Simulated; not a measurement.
**AcHg in the NaTl-type structure**

Method: LDA, scalar-relativistic; no spin polarisation; PAW, 600 eV, 8×8×8 k-mesh, Gaussian smearing of 0.05 eV; PAW files: the program's generated set soft_2.

```
CELL_PARAMETERS angstrom
0.00000 3.86519 3.86519
3.86519 0.00000 3.86519
3.86519 3.86519 0.00000
ATOMIC_POSITIONS crystal
Ac 0.75000 0.75000 0.75000
Ac 0.50000 0.50000 0.50000
Hg 0.00000 0.00000 0.00000
Hg 0.25000 0.25000 0.25000
```

The cell came from substitution into a structure type; no database entry of this phase was matched, which doesn't show that none exists.

Problem. Which orbitals carry the states at the Fermi level, and how many states are there?

Solution. Within 0.1 eV of it: Ac 6d 72 %, Ac 5f 10 %, Ac 7s 9 % (shares among the projected shells; no valence p shell of Ac is among them). The density of states at the Fermi level is about 5.5 states/eV per cell, averaged over 0.3 eV.

Density of states (tetrahedra, averaged over 0.5 eV; states/eV per cell of 4 atoms; energy in eV from the Fermi level; projections on Löwdin-orthogonalised atomic orbitals, summed over sites):

```tsv
E	total	Ac 5f	Ac 6d	Hg 6s	Ac 7s	Hg 5d
-5.60	2.0	0.1	0.5	1.0	0.1	0.2
-5.10	0.9	0.0	0.3	0.4	0.0	0.1
-4.60	2.0	0.1	0.7	0.8	0.1	0.1
-4.10	0.8	0.1	0.3	0.3	0.0	0.0
-3.60	0.4	0.0	0.1	0.2	0.0	0.0
-3.10	0.2	0.0	0.1	0.1	0.0	0.0
-2.60	0.1	0.0	0.0	0.0	0.0	0.0
-2.10	3.2	0.2	1.9	0.0	0.7	0.0
-1.60	3.3	0.4	2.0	0.0	0.5	0.1
-1.10	1.5	0.2	0.8	0.0	0.1	0.0
-0.60	1.3	0.1	0.7	0.1	0.2	0.0
-0.10	4.4	0.4	3.0	0.2	0.4	0.1
0.40	5.1	0.6	3.6	0.2	0.3	0.1
0.90	5.0	0.8	3.1	0.4	0.3	0.1
1.40	3.7	0.7	2.2	0.2	0.1	0.1
1.90	4.2	1.3	2.0	0.2	0.2	0.1
2.40	4.8	2.1	1.6	0.1	0.3	0.0
2.90	5.5	3.5	1.2	0.1	0.1	0.0
3.40	7.2	5.4	0.8	0.1	0.2	0.1
3.90	8.8	6.4	1.1	0.2	0.2	0.0
4.40	8.4	6.8	0.8	0.1	0.1	0.1
4.90	7.0	5.8	0.6	0.3	0.1	0.0
```

No spin–orbit coupling, a notable omission for heavy elements.

The LDA single point behind this (4 atoms in its input) took 48 s (wall time) on 4 threads (processor not recorded). The program was a development build.
